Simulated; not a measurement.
Is this NaTi2B6 stable against decomposition?

Method: DFT PBE, scalar-relativistic, plane waves, PAW. Settings: cutoff 420 eV, Γ-centred meshes spaced at most about 0.3 Å⁻¹, and about 0.25 Å⁻¹ or finer for metals (2π included), Gaussian smearing. No spin polarisation.

The zero of energy is the elements' standard structures at the same level; no fitted shifts are applied.

All energies are static (0 K, no zero-point motion).

The competitors are the elements and 8 reference phases of this chemical system (from databases or known types: Na2B29, Na3B20, NaB15, Ti2B, Ti3B, Ti3B4, TiB, TiB2), relaxed at the same level; other known phases may be missing.

The candidate was reached from: Cs2TiCl6 type (Fm-3m).

```cif
data_structure
_symmetry_space_group_name_H-M 'Fm-3m'
_symmetry_Int_Tables_number 225
_cell_length_a 7.0293
_cell_length_b 7.0293
_cell_length_c 7.0293
_cell_angle_alpha 90.000
_cell_angle_beta 90.000
_cell_angle_gamma 90.000
_cell_volume 347.33
loop_
_atom_site_label
_atom_site_type_symbol
_atom_site_symmetry_multiplicity
_atom_site_Wyckoff_symbol
_atom_site_fract_x
_atom_site_fract_y
_atom_site_fract_z
_atom_site_occupancy
Na1 Na 4 a 0.00000 0.00000 0.00000 1
Ti1 Ti 8 c 0.25000 0.75000 0.75000 1
B1 B 24 e 0.32366 0.00000 0.00000 1
```

Task: Where does it stand against these competitors?

Result: Not stable. Its formation energy is 0.204 eV/atom. The lowest competing mixture at this composition is this:

```
 phase       space group             source  share of atoms  ΔE_f (eV/atom)
    Na                 -            element          0.0778         -0.0014
Na3B20     Cmmm (No. 65)  Materials Project          0.2556          -0.060
  TiB2  P6/mmm (No. 191)                COD          0.6667          -1.067
```

The lowest database cell of Na (-0.0014) lies slightly below the reference, hence the non-zero entry.

The mixture lies at -0.727 eV/atom, and the candidate lies 0.93 eV/atom above it. The candidate matches no cell in the subsets of the Crystallography Open Database and the Materials Project at hand. The margin is far too high for a likely synthesis. It holds B–B units of three or more atoms (shortest 1.75 Å).
